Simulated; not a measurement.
Sliding energy of a bilayer for GaSe (beta-GaS type, space group P6_3/mmc)

Interlayer sliding in a free bilayer taken from bulk GaSe (beta-GaS type, space group P6_3/mmc): the upper half of the atoms below is shifted in the plane.

```xyz
8
Lattice="3.7048 0.0000 0.0000 1.8524 3.2085 0.0000 0.0000 0.0000 27.5249" Properties=species:S:1:pos:R:3 pbc="T T T"
Se     1.8524     1.0695     7.4823
Ga     3.7048     2.1390     8.6654
Ga     3.7048     2.1390    11.0795
Se     1.8524     1.0695    12.2596
Se     3.7048     2.1390    15.2653
Ga     1.8524     1.0695    16.4454
Ga     1.8524     1.0695    18.8595
Se     3.7048     2.1390    20.0426
```

In-plane vectors a = (3.705, 0.000) Å, b = (1.852, 3.208) Å, area 11.89 Å². The shift is s times the vector a + b (length 6.417 Å), so s = 1 restores the start. Atoms relax along the normal only. γ = [E(shift) − E(0)] / area.

All values below come from PBEsol-D3(BJ) (plane waves to 420 eV, PAW, scalar-relativistic). k mesh 10×10×1 (Γ-centred), Fermi-Dirac smearing 0.05 eV. E is the zero-smearing estimate. Forces were relaxed to 0.02 eV/Å only, which leaves the soft interlayer gap uncertain by some hundredths of an Å. GaSe was relaxed with its symmetry unable to fall. The zero of γ is zero shift.

```csv
s,γ·area (meV/cell),gap between the layers (Å)
0.000,0.0,3.01
0.083,12.3,3.06
0.167,21.7,3.07
0.250,12.2,3.04
0.333,-3.1,2.92
0.417,24.2,3.09
0.500,69.0,3.36
0.583,96.3,3.56
0.667,104.9,3.61
0.750,96.2,3.56
0.833,68.1,3.36
0.917,23.4,3.12
```

Summary:

- Highest computed γ on the line = 141 mJ/m²
- Position of the highest point = s = 0.667
- Local minima between the ends = s = 0.333
- γ at the local minimum along the line, s = 0.333 = -4 mJ/m²
- Lower barrier from zero shift into that minimum (unstable fault energy, highest computed point) = 29 mJ/m²
- Steepest slope dγ/d(shift) before the first maximum (spline) = 0.45 GPa
- Stacking at the highest point = Se above Se
- Stacking at the lowest point = s = 0.333, Ga above Ga
- Rise of the interlayer gap from the lowest to the highest point = 0.7 Å

(The slope of γ gives the shear force per area between the displaced halves; near zero shift its curvature is an elastic stiffness.)
